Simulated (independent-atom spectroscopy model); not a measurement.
**X-ray reflectivity of MgF₂ / SiO₂**

Simulated: specular X-ray reflectivity by Parratt recursion with Névot-Croce roughness and Henke factors; no beam divergence or background; θ is the grazing angle of incidence, not 2θ. Photon energy 8047.8 eV; layers from the top.

| layer | density (g/cm³) | thickness (nm) | roughness of its top (nm) |
| --- | --- | --- | --- |
| MgF₂ | 3.01 | 1.82 | 0.36 |
| SiO₂ | 2.2 | substrate | 0.13 |

(θ (°), log₁₀ R): (0.100, -0.01), (0.150, -0.01), (0.200, -0.02), (0.250, -0.92), (0.300, -1.42), (0.350, -1.75), (0.400, -2.01), (0.450, -2.22), (0.500, -2.40), (0.550, -2.56), (0.600, -2.70), (0.650, -2.82), (0.700, -2.94), (0.750, -3.05), (0.800, -3.15), (0.850, -3.25), (0.900, -3.34), (0.950, -3.44), (1.000, -3.52), (1.050, -3.61), (1.100, -3.70), (1.150, -3.78), (1.200, -3.86), (1.250, -3.95), (1.300, -4.03), (1.350, -4.11), (1.400, -4.20), (1.450, -4.28), (1.500, -4.37), (1.550, -4.46), (1.600, -4.55), (1.650, -4.64), (1.700, -4.73), (1.750, -4.83), (1.800, -4.93), (1.850, -5.03), (1.900, -5.14), (1.950, -5.25), (2.000, -5.36), (2.050, -5.48), (2.100, -5.60), (2.150, -5.72), (2.200, -5.85), (2.250, -5.98), (2.300, -6.10), (2.350, -6.22), (2.400, -6.33), (2.450, -6.42), (2.500, -6.49), (2.550, -6.52)

The reflectivity stays below one half from 0.25° on. Away from its ends the grid shows no minima deeper than 0.02 in log₁₀ R, and log₁₀ R is -6.5 at 2.55°.
